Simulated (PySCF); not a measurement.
# Data sheet of C4H12O4Si (SMILES CO[Si](OC)(OC)OC)

**Molecular properties.** Highest occupied level: -9.32 eV (CAM-B3LYP/def2-SVP, PySCF) [1]. Highest occupied level: -12.06 eV (HF/def2-SVP, PySCF) [2]. Highest occupied level: -6.25 eV (PBE/def2-SVP, PySCF) [2]. Orbital gap: 11.91 eV (CAM-B3LYP/def2-SVP, PySCF) [1]. Orbital gap: 16.85 eV (HF/def2-SVP, PySCF) [2]. Orbital gap: 6.97 eV (PBE/def2-SVP, PySCF) [2].

[1] gas phase, geometry B3LYP-D3(BJ)/def2-SVP. [2] gas phase, geometry PBE0-D3(BJ)/def2-SVP.

Read each number with its level of theory.
